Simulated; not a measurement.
Ni3Sn4:
```yaml
crystal:
  lattice:
    - [6.05603, 2.01668, 0.00000]
    - [-6.05603, 2.01668, 0.00000]
    - [-1.36950, 0.00000, 5.00347]
  atoms:
    - { symbol: Ni, position: [0.00000, 0.00000, 0.00000] }
    - { symbol: Ni, position: [0.78403, 0.21597, 0.66410] }
    - { symbol: Ni, position: [0.21597, 0.78403, 0.33590] }
    - { symbol: Sn, position: [0.57246, 0.42754, 0.31292] }
    - { symbol: Sn, position: [0.42754, 0.57246, 0.68708] }
    - { symbol: Sn, position: [0.82878, 0.17122, 0.18893] }
    - { symbol: Sn, position: [0.17122, 0.82878, 0.81107] }
```

Relaxed with PBEsol. Special points in fractions of this cell's reciprocal vectors: Γ (0.000, 0.000, 0.000); C (0.280, 0.280, 0.000); C2 (-0.280, 0.720, 0.000); Y2 (-0.500, 0.500, 0.000); M2 (-0.500, 0.500, 0.500); D (-0.261, 0.739, 0.500); D2 (0.261, 0.261, 0.500); A (0.000, 0.000, 0.500); L2 (0.000, 0.500, 0.500); V2 (0.000, 0.500, 0.000).

Task: List the band energies nearest the Fermi level at these points for PBEsol in a plane-wave PAW code.

Result: In eV from the Fermi level; about four levels below and three above (degenerate sets whole), none deeper than 8.9 eV; points with the same levels are listed once.

```
k                     below           above
--  -----------------------  --------------
Γ   -1.28 -0.82 -0.33 -0.24  0.53 0.87 1.90
C   -1.23 -1.11 -0.93 -0.51  0.66 1.10 1.44
Y2  -1.24 -1.16 -1.03 -0.70  0.28 0.94 1.79
M2  -1.60 -1.51 -1.51 -0.98  0.55 0.74 0.87
D   -1.22 -1.21 -1.03 -0.91  0.22 0.76 1.91
A   -1.39 -1.23 -1.07 -0.17  0.20 1.07 1.66
L2  -1.25 -1.16 -0.45 -0.27  0.37 2.64 2.98
V2  -1.36 -1.11 -0.96 -0.51  0.29 0.96 2.31
```

Space group C2/m. The workflow started from a Materials Project entry (that database holds measured and hypothetical structures alike); the Crystallography Open Database files this formula in space group No. 12, but the cells were not matched. Whether it is the stable phase at ambient conditions was not checked. Symmetry was held in the PBEsol relaxation; its stability against distortions is not shown here. The run is not spin-polarised. Scalar-relativistic: spin–orbit coupling is off unless named, which matters more the heavier the elements.

Potentials: the earlier of the program's two PAW sets. The files were generated under PBE; for other functionals the program regenerates the frozen cores, and for LDA and PBEsol the local potential too.
